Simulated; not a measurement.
Na2Be2O3 — quadrupolar parameters

The cell is a computed structure from the Materials Project (it need not be an observed phase) whose atoms were relaxed with PBE, the cell held.

Space group P2_1/c (No. 14); a = 4.9619, b = 7.2688, c = 5.7545 Å, β = 108.69°.

| site | Wyckoff | site symmetry | x | y | z |
| --- | --- | --- | --- | --- | --- |
| Na | 4e | 1 | 0.2671 | 0.3615 | 0.8902 |
| Be | 4e | 1 | 0.2974 | 0.5171 | 0.4890 |
| O9 | 2a | -1 | 0.0000 | 0.5000 | 0.5000 |
| O11 | 4e | 1 | 0.4236 | 0.0615 | 0.7913 |

One atom of each set is listed.

All values are calculated (DFT, r2SCAN, plane waves and PAW, scalar-relativistic, 500 eV cutoff, Γ-centred 5×3×4 k-points, Fermi–Dirac smearing 0.02 eV), not measured.

C_Q = eQV_zz/h, which is 24.18 MHz for Q = 1 b and V_zz = 10²¹ V/m²; η = (V_xx − V_yy)/V_zz. ν_Q = 3|C_Q|/[2I(2I − 1)].

²³Na: I = 3/2, Q = 104.0 mb; 9Be: I = 3/2, Q = 52.88 mb; ¹⁷O: I = 5/2, Q = -25.58 mb. Nuclear quadrupole moments: year-2017 set (Pyykkö).

```
site  atoms                                               first shell  C_Q (MHz)     η  ν_Q (MHz)
  Na      4                    4 O at 2.26–2.57 Å; also 1 O at 3.10 Å      -4.17  0.86       2.09
  Be      4                                        3 O at 1.50–1.58 Å       1.55  0.16      0.776
  O9      2      2 Be at 1.50 Å, angle 180°; also 4 Na at 2.43–3.10 Å       2.67  0.20      0.400
 O11      4  2 Be at 1.57–1.58 Å, angle 78°; also 3 Na at 2.26–2.57 Å     -0.823  0.34      0.124
```

At Be V_zz stands upright on the plane through its three neighbours (within 1°).

Cost: the run behind this (14 atoms in its input) took 20 s of wall time on one thread of Intel Xeon 6975P-C (Granite Rapids). Launch command: `dft run input.yaml --threads 1 --pin off --max-ram 2560MiB --backend cpu --events-out ev --progress --plain --runs-dir out`. The host was shared, so the time is rough. The program was a development build.
